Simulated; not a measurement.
Consider the following.

MgSe:
```xyz
2
Lattice="0.0000 2.7361 2.7361 2.7361 0.0000 2.7361 2.7361 2.7361 0.0000" Properties=species:S:1:pos:R:3 pbc="T T T"
Mg     2.7361     2.7361     2.7361
Se     0.0000     0.0000     0.0000
```

This is the r²SCAN-relaxed structure.

Question: All from r²SCAN in a plane-wave PAW code, unless another level is named. Give the band gap.

Answer: 2.48 eV (indirect).

Question: Give the smallest direct gap on the standard path.

Answer: 3.44 eV.

Question: What about the hole effective mass, band 2 of 3 at the edge?

Answer: 0.79 along [100], 12 along [110], 2.1 along [111] (mₑ).

Question: Next, the formation energy from the elements (no fitted shifts)?

Answer: -1.46 eV/atom.

Question: Predict the conduction-band minimum.

Answer: at X (3 equivalent valleys).

Space group Fm-3m (rock salt). Symmetry was held in the r²SCAN relaxation. The volume moved by -30 % from the start of the relaxation. The references are the lowest solids computed at this level, not always the standard phases. Spin–orbit coupling is left out wherever it is not named.

Potentials: the later of the program's two PAW sets.
